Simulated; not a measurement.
The relaxed structure here is a generated cell of NbAs: the first start was made by placing the elements on the sites of a structure type, and the end was not matched to a known phase here, so it may be hypothetical.

The end point of a relaxation of NbAs. Space group P4₂/mmc (No. 131). Calculation: PBEsol (plane waves to 420 eV, PAW, scalar-relativistic).

```cif
data_As2Nb2
_chemical_formula_sum 'As2 Nb2'
_space_group_name_H-M_alt 'P42/mmc'
_space_group_IT_number 131
_space_group_name_Hall '-P 4c 2'
_cell_length_a 3.60004
_cell_length_b 3.60004
_cell_length_c 6.80026
_cell_angle_alpha 90.000
_cell_angle_beta 90.000
_cell_angle_gamma 90.000
loop_
_atom_site_label
_atom_site_type_symbol
_atom_site_symmetry_multiplicity
_atom_site_Wyckoff_symbol
_atom_site_fract_x
_atom_site_fract_y
_atom_site_fract_z
_atom_site_occupancy
As1 As 2 c 0.00000 0.50000 0.00000 1
Nb1 Nb 2 e 0.00000 0.00000 0.25000 1
```

```json
{
  "volume_per_atom": "22.03 Å³",
  "band_gap": "no gap (metallic)",
  "Density of states at the Fermi level": "about 0.76 states/eV/atom (0.05 eV Fermi–Dirac broadening, 13×13×7 k-mesh)",
  "shortest_distances": "As–Nb 2.48 Å; Nb–Nb 3.40 Å",
  "k-mesh": "13×13×7"
}
```

Band energies at high-symmetry points (eV from the Fermi level; labels of this space group; no spin-orbit coupling), from −5 eV up to 1.4 eV:

| point | energies |
|---|---|
| Γ | -3.68 -3.32 -3.32 -2.33 -1.69 0.08 0.08 0.77 0.77 1.14 1.41 |
| X | -4.69 -4.34 -3.99 -3.33 -2.91 -1.34 -1.19 0.39 0.83 0.88 |
| M | -4.56 -2.89 -2.89 -2.39 -1.86 -1.53 -0.69 -0.69 |
| Z | -4.49 -4.49 -2.99 -2.99 -1.63 -1.63 -1.32 -1.32 1.27 1.27 |
| R | -4.37 -3.66 -3.32 -2.73 -1.25 -1.10 0.14 0.15 0.59 |
| A | -4.15 -4.15 -3.83 -3.83 -3.07 -3.07 -0.22 -0.22 1.36 1.36 |

No spin polarisation in the result.

The run could not lose the symmetry of its start, so the end can be a saddle point.

All atoms sit on sites fixed by symmetry, so only the cell could relax.
